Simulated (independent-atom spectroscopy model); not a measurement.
Calculated: specular X-ray reflectivity by Parratt recursion with Névot-Croce roughness and Henke factors; no beam divergence or background; θ is the grazing angle of incidence, not 2θ. Photon energy 17479.3 eV (λ = 0.7093 Å).

Q: A film of CuO lies on Si (density 2.33 g/cm³, roughness 0.22 nm). What thickness, density and surface roughness give this curve?

| θ (°) | log₁₀ R |
| --- | --- |
| 0.06 | -0.01 |
| 0.07 | -0.02 |
| 0.08 | -0.02 |
| 0.09 | -0.02 |
| 0.1 | -0.03 |
| 0.11 | -0.03 |
| 0.12 | -0.04 |
| 0.13 | -0.05 |
| 0.14 | -0.06 |
| 0.15 | -0.11 |
| 0.16 | -0.40 |
| 0.17 | -0.82 |
| 0.18 | -0.71 |
| 0.19 | -1.33 |
| 0.2 | -1.53 |
| 0.21 | -1.15 |
| 0.22 | -1.28 |
| 0.23 | -1.89 |
| 0.24 | -2.15 |
| 0.25 | -1.65 |
| 0.26 | -1.59 |
| 0.27 | -1.88 |
| 0.28 | -2.59 |
| 0.29 | -2.42 |
| 0.3 | -2.00 |
| 0.31 | -1.96 |
| 0.32 | -2.22 |
| 0.33 | -2.88 |
| 0.34 | -2.86 |
| 0.35 | -2.38 |
| 0.36 | -2.26 |
| 0.37 | -2.43 |
| 0.38 | -2.93 |
| 0.39 | -3.40 |
| 0.4 | -2.80 |
| 0.41 | -2.55 |
| 0.42 | -2.59 |
| 0.43 | -2.91 |
| 0.44 | -3.61 |
| 0.45 | -3.35 |
| 0.46 | -2.89 |
| 0.47 | -2.78 |
| 0.48 | -2.94 |
| 0.49 | -3.41 |
| 0.5 | -3.98 |
| 0.51 | -3.35 |
| 0.52 | -3.05 |
| 0.53 | -3.03 |
| 0.54 | -3.28 |
| 0.55 | -3.90 |

A: The curve was made with thickness 34.3 nm, density 5.73 g/cm³ and roughness 0.31 nm. In a fit the fringe spacing fixes the thickness, the fringe contrast, and the critical angle where the film's is the higher one, the density, and the decay at high angle the roughness. Three successive clear minima on this grid, from 0.39° to 0.5°, give λ/(2Δsin θ) ≈ 37 nm without a refraction correction.
